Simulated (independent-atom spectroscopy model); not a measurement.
Simulated: angle-resolved photoelectron peak ratio of a uniform film on a substrate, with effective attenuation lengths from TPP-2M inelastic mean free paths (nominal band gaps) corrected for elastic scattering by the single-scattering albedo, Dirac-Hartree-Slater cross sections, magic-angle geometry in the dipole approximation. Angles are from the surface normal. Film LiNbO₃ (4.51 g/cm³) on Si (2.33 g/cm³), photon energy 1253.6 eV, peaks O 1s (film) and Si 2s (substrate).

Attenuation lengths: 1.34 nm for the film peak in the film, 1.91 nm for the substrate peak in the film and 2.33 nm in the substrate.

Task: The model is R = R∞·[1 − exp(−d/(L_f cos θ))]/exp(−d/(L_s cos θ)), with L_f and L_s the lengths of the film and substrate peaks in the film, and R∞ = 2.099 the ratio of the two bulk signals. How thick is the film?

```tsv
emission angle (°)	film/substrate ratio
0	0.886
10	0.901
20	0.949
30	1.04
40	1.19
45	1.30
50	1.45
55	1.66
```

Result: d = 0.52 nm. At normal emission 1 − exp(−d/L_f) = 0.321 and exp(−d/L_s) = 0.761, which gives R ≈ 0.886.
